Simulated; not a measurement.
BeS (zinc blende), relaxed and computed with several functionals (plane waves, PAW).

```
functional  a (Å)  gap (eV)  ΔH_f (eV/atom)  B₀ by P(V) fit (GPa)  K_Hill (GPa)  G_Hill (GPa)    ε∞    ε0  highest Γ mode, no LO–TO term (cm⁻¹)  electron conductivity mass (mₑ)  Θ_D (K)
----------  -----  --------  --------------  --------------------  ------------  ------------  ----  ----  ------------------------------------  -------------------------------  -------
PBE         4.876      3.15           -1.07                  92.9          93.0          66.5  5.25  7.28                                   558                             0.37      718
r²SCAN      4.869      3.59           -1.22                  97.5          97.5          70.0  4.94  7.06                                   564                             0.36      736
LDA             …         …               …                     …             …             …     …     …                                     …                                …        …
```

Task: What belongs in the gaps?

Result: 
- LDA, a (Å): 4.796
- LDA, gap (eV): 2.82
- LDA, ΔH_f (eV/atom): -1.15
- LDA, B₀ by P(V) fit (GPa): 102
- LDA, K_Hill (GPa): 102
- LDA, G_Hill (GPa): 69.5
- LDA, ε∞: 5.43
- LDA, ε0: 7.14
- LDA, highest Γ mode, no LO–TO term (cm⁻¹): 593
- LDA, electron conductivity mass (mₑ): 0.35
- LDA, Θ_D (K): 729

All cells were relaxed under the symmetry of their starts (and spin orders); stability against distortions was not tested throughout.

Potentials: the later of the program's two PAW sets.

The program is a plane-wave DFT code.

Formation energies count from the lowest solids of the elements computed at the same level, not from gases.
